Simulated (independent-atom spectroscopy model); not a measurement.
**X-ray reflectivity of NbN / IrO₂ / CuO / ZnO / Si**

Calculated: specular X-ray reflectivity by Parratt recursion with Névot-Croce roughness and Henke factors; no beam divergence or background; θ is the grazing angle of incidence, not 2θ. Photon energy 8047.8 eV; layers from the top.

```
layer  density (g/cm³)  thickness (nm)  roughness of its top (nm)
  NbN             8.34            42.2                        0.8
 IrO₂             10.7            19.2                       0.19
  CuO             5.42            10.7                       0.64
  ZnO             5.25              10                        0.8
   Si             2.33       substrate                       0.55
```

(θ (°), log₁₀ R): (0.060, -0.01), (0.070, -0.01), (0.080, -0.01), (0.090, -0.01), (0.100, -0.01), (0.110, -0.01), (0.120, -0.02), (0.130, -0.02), (0.140, -0.02), (0.150, -0.02), (0.160, -0.02), (0.170, -0.02), (0.180, -0.02), (0.190, -0.03), (0.200, -0.03), (0.210, -0.03), (0.220, -0.03), (0.230, -0.03), (0.240, -0.04), (0.250, -0.04), (0.260, -0.04), (0.270, -0.04), (0.280, -0.05), (0.290, -0.05), (0.300, -0.05), (0.310, -0.06), (0.320, -0.06), (0.330, -0.07), (0.340, -0.08), (0.350, -0.09), (0.360, -0.10), (0.370, -0.12), (0.380, -0.15), (0.390, -0.21), (0.400, -0.35), (0.410, -0.47), (0.420, -0.59), (0.430, -0.90), (0.440, -0.82), (0.450, -0.83)

The reflectivity stays below one half from 0.4° on. Away from its ends the grid shows 1 minimum deeper than 0.02 in log₁₀ R, and log₁₀ R is -0.8 at 0.45°.
